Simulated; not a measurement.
## YbInO$_{3}$ (Pm-3m) at 2 levels of theory

One geometry, relaxed with PBE; plane waves with PAW potentials, scalar-relativistic. Collinear spin, ending at 0.6 μB a primitive cell. Gaps are the least over mesh and band path; pressure is positive in compression.

```cif
data_structure
_symmetry_space_group_name_H-M 'Pm-3m'
_symmetry_Int_Tables_number 221
_cell_length_a 4.1264
_cell_length_b 4.1264
_cell_length_c 4.1264
_cell_angle_alpha 90.000
_cell_angle_beta 90.000
_cell_angle_gamma 90.000
_cell_volume 70.26
loop_
_atom_site_label
_atom_site_type_symbol
_atom_site_symmetry_multiplicity
_atom_site_Wyckoff_symbol
_atom_site_fract_x
_atom_site_fract_y
_atom_site_fract_z
_atom_site_occupancy
Yb1 Yb 1 a 0.00000 0.00000 0.00000 1
In1 In 1 b 0.50000 0.50000 0.50000 1
O1 O 3 c 0.00000 0.50000 0.50000 1
```

```csv
level,cutoff (eV),k mesh,gap (eV),pressure (GPa),largest moment (μB)
PBE,420,10×10×10,0,0.0,0.46
```

What comes out on the same cell with PBEsol?

```csv
level,cutoff (eV),k mesh,gap (eV),pressure (GPa),largest moment (μB)
PBEsol,420,10×10×10,0,-5.2,0.46
```

Spin-orbit coupling matters for the bands of heavy elements and is left out.

The cell was found from a structure generator's guess, not taken from experiment. The 4f shell has no Hubbard U here.

Wall time of the runs with 5 atoms in the input, where recorded: PBE cell relaxation, 61 s; PBE single point, 66 s; PBEsol single point, 83 s. They ran on one thread of Arm Neoverse V2. This isn't a like-for-like benchmark. The hosts were shared, so the times are rough. The program was a development build.
